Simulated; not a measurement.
An input:

Input:
```yaml
crystal:
  lattice:
    - [0.0, 2.1262789567, 3.5760770933]
    - [1.2281471247, 0.0, 3.5760770933]
    - [1.2281471247, 2.1262789567, 0.0]
  atoms:
    - { symbol: C, position: [0.6666581824, 0.3333418176, 0.6666581824] }
    - { symbol: C, position: [0.3333418176, 0.6666581824, 0.3333418176] }
kpoints:
  mp_grid: { grid: [20, 20, 20] }
  band_path:
    path:
      - [[0.0, 0.0, 0.0], [0.5, 0.0, 0.5], [1.0, 0.5, 0.5], [0.5, 0.5, 0.0], [0.0, 0.0, 0.0], [0.0, 0.3628933408, 0.3628933408]]  # Γ-Y-T-Z-Γ-Σ_0
      - [[1.0, 0.6371066592, 0.6371066592], [1.0, 0.5, 0.5]]  # U_0-T
      - [[0.5, 0.0, 0.5], [0.5, 0.1960801792, 0.6960801792]]  # Y-C_0
      - [[0.5, 0.8039198208, 0.3039198208], [0.5, 0.5, 0.0]]  # A_0-Z
      - [[0.0, 0.0, 0.0], [0.5, 0.5, 0.5]]  # Γ-L
    npoints: 12
hamiltonian:
  xc: r2scan
  pseudopotentials: { kind: paw }
scf:
  n_extra_bands: 8
  convergence: { dr2_threshold: 0.0000000001 }
  occupations: { method: gaussian, width: 0.05 }
checkpoint: { write: metal.run }
output:
  forces: true
  stress: true
  eigenvalues: true
  cutoff_correction: 700 eV
  dos:
    e_range: [-15.0, 12.0]
    de: 0.05
    nscf_kmesh: { grid: [30, 30, 30] }
    projected: { site_lists: { cell: [C] } }
```

Problem. How many symmetry operations and irreducible k-points will the run report?

Solution. 8 operations, 1166 of 8000 k-points.

Problem. With a cutoff of 500 eV, how many plane waves at Γ?

Solution. 471.

It took around 90 core-seconds (rough) on shared server cores.

Space group Fmmm. The workflow started from a Materials Project entry (that database holds measured and hypothetical structures alike); the Crystallography Open Database files this formula in space group No. 69, but the cells were not matched. It is not the phase usual at ambient conditions (space group No. 194, 227). The cell keeps a stress of up to 0.2 GPa. The cell was relaxed with r²SCAN under the symmetry of its start; its stability against distortions is not shown here. A crystal of weakly bound layers computed without a dispersion correction: the cell and the soft elastic constants depend strongly on that.

Potentials: the later of the program's two PAW sets.

The program is a plane-wave DFT code.
